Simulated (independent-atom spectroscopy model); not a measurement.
X-ray reflectivity of WS₂ / GaN

Simulated: specular X-ray reflectivity by Parratt recursion with Névot-Croce roughness and Henke factors; no beam divergence or background; θ is the grazing angle of incidence, not 2θ. Photon energy 8047.8 eV; layers from the top.

```csv
layer,density (g/cm³),thickness (nm),roughness of its top (nm)
WS₂,7.11,35.1,0.89
GaN,6.15,substrate,0.72
```

```tsv
θ (°)	log₁₀ R
0.08	-0.01
0.11	-0.02
0.14	-0.03
0.17	-0.03
0.2	-0.04
0.23	-0.05
0.26	-0.07
0.29	-0.09
0.32	-0.14
0.35	-0.31
0.38	-0.79
0.41	-1.03
0.44	-1.36
0.47	-1.45
0.5	-1.68
0.53	-1.89
0.56	-1.94
0.59	-2.10
0.62	-2.33
0.65	-2.37
0.68	-2.44
0.71	-2.65
0.74	-2.79
0.77	-2.79
0.8	-2.90
0.83	-3.12
0.86	-3.19
0.89	-3.19
0.92	-3.32
0.95	-3.54
0.98	-3.58
1.01	-3.57
1.04	-3.72
1.07	-3.94
1.1	-3.96
1.13	-3.95
1.16	-4.11
1.19	-4.33
1.22	-4.34
1.25	-4.33
1.28	-4.49
1.31	-4.73
1.34	-4.73
1.37	-4.70
1.4	-4.86
1.43	-5.12
1.46	-5.14
1.49	-5.09
1.52	-5.24
1.55	-5.52
1.58	-5.55
1.61	-5.48
1.64	-5.61
1.67	-5.92
1.7	-5.98
1.73	-5.88
1.76	-6.00
1.79	-6.33
1.82	-6.44
1.85	-6.30
```

The reflectivity stays below one half from 0.35° on. Away from its ends the grid shows 5 minima deeper than 0.02 in log₁₀ R, and log₁₀ R is -6.3 at 1.85°.
